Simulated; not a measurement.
TePb (rock salt, Fm-3m) under volume change, DFT-HSE06 with PAW potentials, scaled uniformly.

```json
[
 {"V (Å³/atom)": "31.506", "E − E(relaxed) (meV/atom)": "43.8", "P (GPa)": "4.91", "gap on the k-mesh (eV)": "0.93"},
 {"V (Å³/atom)": "32.544", "E − E(relaxed) (meV/atom)": "18.3", "P (GPa)": "2.99", "gap on the k-mesh (eV)": "1.02"},
 {"V (Å³/atom)": "33.583", "E − E(relaxed) (meV/atom)": "4.3", "P (GPa)": "1.37", "gap on the k-mesh (eV)": "1.11"},
 {"V (Å³/atom)": "34.622", "E − E(relaxed) (meV/atom)": "0.0", "P (GPa)": "0.00", "gap on the k-mesh (eV)": "1.19"},
 {"V (Å³/atom)": "35.660", "E − E(relaxed) (meV/atom)": "3.9", "P (GPa)": "-1.17", "gap on the k-mesh (eV)": "1.25"},
 {"V (Å³/atom)": "36.699", "E − E(relaxed) (meV/atom)": "14.7", "P (GPa)": "-2.15", "gap on the k-mesh (eV)": "1.31"},
 {"V (Å³/atom)": "37.738", "E − E(relaxed) (meV/atom)": "31.5", "P (GPa)": "-2.99", "gap on the k-mesh (eV)": "1.36"}
]
```

Task: What does a third-order Birch–Murnaghan fit give for V₀, B₀ and B′?

Result: V₀ = 34.62 Å³/atom, B₀ = 42.1 GPa, B′ = 4.5.

Task: How does the gap respond to pressure near equilibrium?

Result: dE_g/d ln V ≈ 2.4 eV, so dE_g/dP = −(dE_g/d ln V)/B₀ ≈ -56 meV/GPa (for the gap sampled on this mesh).

Symmetry was held in the HSE06 relaxation. Scalar-relativistic: spin–orbit coupling is off unless named, which matters more the heavier the elements.

Potentials: the earlier of the program's two PAW sets. The files were generated under PBE; for other functionals the program regenerates the frozen cores, and for LDA and PBEsol the local potential too.
